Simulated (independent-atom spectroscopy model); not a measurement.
Model calculation of the refractive index n = 1 − δ + i β from Henke atomic scattering factors, independent atoms; the tables cover 30 eV to 30 keV.

The intended calculation: PrGaPt, density 10.659 g/cm³, photon energy 17479.3 eV.

Q: The run returned δ = 5.953e-07 and β = 4.585e-08. What was wrong with the input?

A: The density was typed ten times too small, and δ and β scale with it. The sound input gives δ = 5.953e-06 and β = 4.585e-07. The typed input was:

```yaml
formula: PrGaPt
density: 1.0659   # g/cm3
photon_energy: 17479.3   # eV
```
